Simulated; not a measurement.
Input:

Input:
```yaml
crystal:
  lattice:
    - [5.2642011075, 0.0, 0.0]
    - [-2.6321005538, 4.5589318897, 0.0]
    - [0.0, 0.0, 4.9112581318]
  atoms:
    - { symbol: Ta, position: [0.6670419132, 0.6670419132, 0.752619561] }
    - { symbol: Ta, position: [0.3329580868, 0.3329580868, 0.247380439] }
    - { symbol: Ta, position: [0.3329580868, 0.0, 0.752619561] }
    - { symbol: Ta, position: [0.6670419132, 0.0, 0.247380439] }
    - { symbol: Ta, position: [0.0, 0.3329580868, 0.752619561] }
    - { symbol: Ta, position: [0.0, 0.6670419132, 0.247380439] }
    - { symbol: N, position: [0.6666666667, 0.3333333333, 0.5] }
    - { symbol: N, position: [0.3333333333, 0.6666666667, 0.5] }
    - { symbol: N, position: [0.0, 0.0, 0.0] }
kpoints:
  mp_grid: { grid: [7, 7, 6] }
  band_path:
    path:
      - [[0.0, 0.0, 0.0], [0.5, 0.0, 0.0], [0.3333333333, 0.3333333333, 0.0], [0.0, 0.0, 0.0], [0.0, 0.0, 0.5], [0.5, 0.0, 0.5], [0.3333333333, 0.3333333333, 0.5], [0.0, 0.0, 0.5]]  # Γ-M-K-Γ-A-L-H-A
      - [[0.5, 0.0, 0.5], [0.5, 0.0, 0.0]]  # L-M
      - [[0.3333333333, 0.3333333333, 0.5], [0.3333333333, 0.3333333333, 0.0], [0.3333333333, 0.3333333333, -0.5]]  # H-K-H_2
    npoints: 7
basis: { xc_grid: 2 }
hamiltonian:
  xc: pbesol
  pseudopotentials: { paw: { folder: ./paw }, kind: paw_fr }
magnetization: { noncollinear: true, spin_orbit: true }
scf:
  n_extra_bands: 19
  convergence: { dr2_threshold: 0.0000000001 }
  occupations: { method: gaussian, width: 0.05 }
output: { eigenvalues: true }
```

Output (shortened):

```
Pseudopotential: Ta, paw, valence charge 13
Pseudopotential: N, paw, valence charge 5
Functional definition: PBEsol
non-collinear run that drives no moment, with spin-orbit …
Crystal: 9 atoms, lattice volume = 117.866 Å³
Basis set: ecut = 420 eV, 2303 PW (Γ), exchange–correlation on 72×72×72 points (8 copies of the dense FFT grid, shifted against one another)
Bands: 112, of which v1, the nominal top of the filled ones, is band 93 counted from 1 (92 counted from 0)
Symmetry: 12 space group operations + 12 with time reversal
k-points: 40 of 294
Projection manifold: j_resolved (fully-relativistic pseudo-atomic orbitals)
SCF iter   1: F=—  HF=-60123.163855 eV  |F-HF|=—  |Δ(HF+E_count)|=         —  Δρ=4.53e-2  dr2=3.45e0  dr2_m=0.00e0 (ungated)  ethr=3.10e-3  |M|=0.00e0 ∫|m|=0.00e0 μB  |m|>n=0.0e0 m-floor=0.0e0 τ_xc=0.0e0  β_m=0.30  ⟨swp⟩=5.3  Hψ=10604  notcnv=0  defer=32
preconditioner: auto → Resta (q_TF=auto, 2.623 Å⁻¹)
spin=Noncollinear: Resta preconditioning applied to the charge; magnetization (m_x, m_y, m_z) channels mix plain (no charge-response kernel on spin).
SCF iter   2: F=—  HF=-60122.722544 eV  |F-HF|=—  |Δ(HF+E_count)|=   4.41e-1  Δρ=3.32e-2  dr2=1.77e0  dr2_m=0.00e0 (ungated)  ethr=3.10e-3  |M|=0.00e0 ∫|m|=0.00e0 μB  |m|>n=0.0e0 m-floor=0.0e0 τ_xc=0.0e0  β_m=0.65  ⟨swp⟩=1.0  Hψ=2601  notcnv=0  defer=134
SCF iter   3: F=—  HF=-60122.221531 eV  |F-HF|=—  |Δ(HF+E_count)|=   5.01e-1  Δρ=7.05e-3  dr2=7.90e-2  dr2_m=0.00e0 (ungated)  ethr=1.90e-3  |M|=0.00e0 ∫|m|=0.00e0 μB  |m|>n=0.0e0 m-floor=0.0e0 τ_xc=0.0e0  β_m=0.61  ⟨swp⟩=3.0  Hψ=3733  notcnv=0  defer=486
SCF iter   4: F=—  HF=-60122.203063 eV  |F-HF|=—  |Δ(HF+E_count)|=   1.85e-2  Δρ=1.86e-3  dr2=3.66e-3  dr2_m=0.00e0 (ungated)  ethr=8.49e-5  |M|=0.00e0 ∫|m|=0.00e0 μB  |m|>n=0.0e0 m-floor=0.0e0 τ_xc=0.0e0  β_m=0.81  ⟨swp⟩=2.1  Hψ=3464  notcnv=0  defer=502
SCF iter   5: F=—  HF=-60122.201878 eV  |F-HF|=—  |Δ(HF+E_count)|=   1.19e-3  Δρ=2.86e-4  dr2=1.09e-4  dr2_m=0.00e0 (ungated)  ethr=3.93e-6  |M|=0.00e0 ∫|m|=0.00e0 μB  |m|>n=0.0e0 m-floor=0.0e0 τ_xc=0.0e0  β_m=0.90  ⟨swp⟩=2.2  Hψ=2728  notcnv=0  defer=502
SCF iter   6: F=—  HF=-60122.201863 eV  |F-HF|=—  |Δ(HF+E_count)|=   1.51e-5  Δρ=7.56e-5  dr2=5.08e-6  dr2_m=0.00e0 (ungated)  ethr=1.17e-7  |M|=0.00e0 ∫|m|=0.00e0 μB  |m|>n=0.0e0 m-floor=0.0e0 τ_xc=0.0e0  β_m=0.92  ⟨swp⟩=2.0  Hψ=2850  notcnv=0  defer=502
SCF iter   7: F=—  HF=-60122.202059 eV  |F-HF|=—  |Δ(HF+E_count)|=   1.96e-4  Δρ=4.52e-5  dr2=2.42e-6  dr2_m=0.00e0 (ungated)  ethr=5.47e-9  |M|=0.00e0 ∫|m|=0.00e0 μB  |m|>n=0.0e0 m-floor=0.0e0 τ_xc=0.0e0  β_m=0.78  ⟨swp⟩=2.0  Hψ=2903  notcnv=0  defer=502
SCF iter   8: F=—  HF=-60122.202058 eV  |F-HF|=—  |Δ(HF+E_count)|=   5.54e-7  Δρ=8.95e-6  dr2=9.23e-8  dr2_m=0.00e0 (ungated)  ethr=2.60e-9  |M|=0.00e0 ∫|m|=0.00e0 μB  |m|>n=0.0e0 m-floor=0.0e0 τ_xc=0.0e0  β_m=0.89  ⟨swp⟩=2.0  Hψ=2839  notcnv=0  defer=502
SCF iter  10: F=-60122.202058 eV  HF=-60122.202058 eV  |F-HF|=0.00e0  |Δ(HF+E_count)|=  5.38e-10  Δρ=1.16e-7  dr2=1.45e-11  dr2_m=0.00e0 (ungated)  ethr=1.00e-12  |M|=0.00e0 ∫|m|=0.00e0 μB  |m|>n=0.0e0 m-floor=0.0e0 τ_xc=0.0e0  ⟨swp⟩=10.1  Hψ=8116  notcnv=0
SCF 1 converged in 10 iterations: F = -60122.202058 eV  dr2 = 1.45e-11
NSCF: frozen V_eff on 73 k-points
SCF converged after 10 iterations
Magnetization: |M| = 0.0000 μB,  M = (+0.0000, +0.0000, +0.0000) μB
Absolute magnetization: 0.0000 μB (∫|m|)
  site 0: m = (+0.0000, +0.0000, +0.0000) μB, |m| = 0.0000 μB  (R = 0.88 Å)
  site 1: m = (+0.0000, +0.0000, +0.0000) μB, |m| = 0.0000 μB  (R = 0.88 Å)
  site 2: m = (+0.0000, +0.0000, +0.0000) μB, |m| = 0.0000 μB  (R = 0.88 Å)
  site 3: m = (+0.0000, +0.0000, +0.0000) μB, |m| = 0.0000 μB  (R = 0.88 Å)
  site 4: m = (+0.0000, +0.0000, +0.0000) μB, |m| = 0.0000 μB  (R = 0.88 Å)
  site 5: m = (+0.0000, +0.0000, +0.0000) μB, |m| = 0.0000 μB  (R = 0.88 Å)
  site 6: m = (+0.0000, +0.0000, +0.0000) μB, |m| = 0.0000 μB  (R = 0.89 Å)
  site 7: m = (+0.0000, +0.0000, +0.0000) μB, |m| = 0.0000 μB  (R = 0.89 Å)
  site 8: m = (+0.0000, +0.0000, +0.0000) μB, |m| = 0.0000 μB  (R = 0.88 Å)
Free energy (F): -60122.202058 eV
Harris-Foulkes:  -60122.202058 eV  (|F-HF|=0.00e0)
Internal energy: -60122.198566 eV  (E = F + TS)
E sigma→0 (E₀):  -60122.200312 eV
Entropy (-TS):   -0.003492 eV (-0.388 meV/atom)
Fermi energy:    19.945567 eV
--- Per-component energies (eV) ---
  E_band       = -506.595836
  E_kinetic    = 2732.768275
  E_local      = -3553.132193  (includes V_loc(G=0)·N_el)
  E_nonlocal   = 58.594309
  E_hartree    = 1288.575587
  E_xc         = -2082.826039
  E_vxc        = -1618.780874  (∫ρ·V_xc dr)
  E_paw        = -49583.363628  (= ΣΔE_a)
  E_vpaw       = -703.199485  (= ΣTr[D̂ρ^β])
  E_aug_tail   = 0.002909  (compensation charges beyond the density's cutoff)
  E_ewald      = -8984.215434
  E_core_change = 1.397649  (= ΣΔE_core)
  E_smearing   = -0.003492  (= −TS)
  E_closure    =  0.000000  (closes the sum)
  Σ components = -60122.202058   (vs F -60122.202058, Δ=0.00e0)
  [band-id]    e_kinetic+e_local+e_nonlocal+2·e_hartree+e_vxc+e_vpaw+e_augmentation_tail = -506.595886   (vs E_band -506.595836, Δ=-5.00e-5)
--- Band table (eV; the first three rows and the last of 40) ---
  k-point 0: bands = ["-48.1913", "-48.1913", "-48.1088", "-48.1088", "-48.0940", "-48.0940", "-48.0940", "-48.0940", "-48.0934", "-48.0934", "-48.0934", "-48.0934", "-21.1756", "-21.1756", "-21.1630", "-21.1630", "-21.1446", "-21.1446", "-21.1420", …
  k-point 1: bands = ["-48.1858", "-48.1858", "-48.1144", "-48.1144", "-48.0944", "-48.0944", "-48.0944", "-48.0944", "-48.0931", "-48.0931", "-48.0931", "-48.0931", "-21.1723", "-21.1723", "-21.1629", "-21.1629", "-21.1521", "-21.1521", "-21.1366", …
  k-point 2: bands = ["-48.1709", "-48.1709", "-48.1295", "-48.1295", "-48.0948", "-48.0948", "-48.0948", "-48.0948", "-48.0927", "-48.0927", "-48.0927", "-48.0927", "-21.1688", "-21.1688", "-21.1619", "-21.1619", "-21.1596", "-21.1596", "-21.1330", …
  k-point 39: bands = ["-48.1437", "-48.1437", "-48.1278", "-48.1278", "-48.1275", "-48.1275", "-48.0955", "-48.0955", "-48.0909", "-48.0909", "-48.0901", "-48.0901", "-21.1683", "-21.1683", "-21.1599", "-21.1599", "-21.1471", "-21.1471", "-21.0579", …
```

Cost: around 4 core-minutes (rough) on shared cores.

Space group P-31m. The first step of the workflow began from a Materials Project structure, measured or hypothetical; the Crystallography Open Database copy checked does not list it. Whether it is the stable phase at ambient conditions was not checked. The cell was relaxed with PBEsol under the symmetry of its start; whether a distortion lowers the energy is not shown. No spin polarisation was allowed.

Potentials: the earlier of the program's two PAW sets. The files were generated under PBE; for other functionals the program regenerates the frozen cores, and for LDA and PBEsol the local potential too.

The program is a plane-wave DFT code.
